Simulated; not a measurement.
# NaSbC₃: reading a single point

```
CELL_PARAMETERS angstrom
2.67507 4.63336 0.00000
-2.67507 4.63336 0.00000
0.00000 -3.08890 5.35990
ATOMIC_POSITIONS crystal
Na 0.63910 0.63910 0.91730
Na 0.36090 0.36090 0.08270
Sb 0.83904 0.83904 0.51712
Sb 0.16096 0.16096 0.48288
C 0.80990 0.04130 0.29140
C 0.44020 0.80990 0.29140
C 0.04130 0.44020 0.29140
C 0.19010 0.95870 0.70860
C 0.55980 0.19010 0.70860
C 0.95870 0.55980 0.70860
```

Level: PBE, no spin polarisation; 420 eV; 6×6×6 Γ-centred mesh; fermi-dirac occupations (width 0.1 eV); the program, fixed geometry.

**Question.** Describe some of the short contacts.

**Answer.** Sb–C at 1.99 Å: least valence density 0.90 e/Å³ and ELF 0.46 there. Na–C at 2.34 Å: least valence density 0.17 e/Å³ and ELF 0.05 there. Both are smooth PAW fields, read partly inside the augmentation spheres.

**Question.** Where is the largest force?

**Answer.** The largest is on C8 (and as large on other atoms): 2.88 eV/Å, components (1.27, 0.60, 2.51). It makes 139° with the line to a nearest neighbour, Sb3 at 1.99 Å, pointing away from it.

**Question.** Metal or insulator?

**Answer.** It is a metal, with about 7.4 states/eV a cell as the mean within 0.25 eV of the Fermi level, mostly C p (93 %).

**Question.** What is the formation energy?

**Answer.** 2.94 eV an atom against the elements' usual phases (free molecules for gases, crystals otherwise, with no correction for O₂ or N₂), so at this geometry it isn't bound against them. Relaxing would lower it.

Origin: a known structure type with other elements, at an estimated volume, so it need not be a known compound. Caveats: many states at the Fermi level without spin polarisation, so a magnetic state may lie lower; atoms or cell far from equilibrium.

The run behind this (10 atoms in its input) took 1.9 min (wall time) on one thread (processor not recorded). The program was a development build.
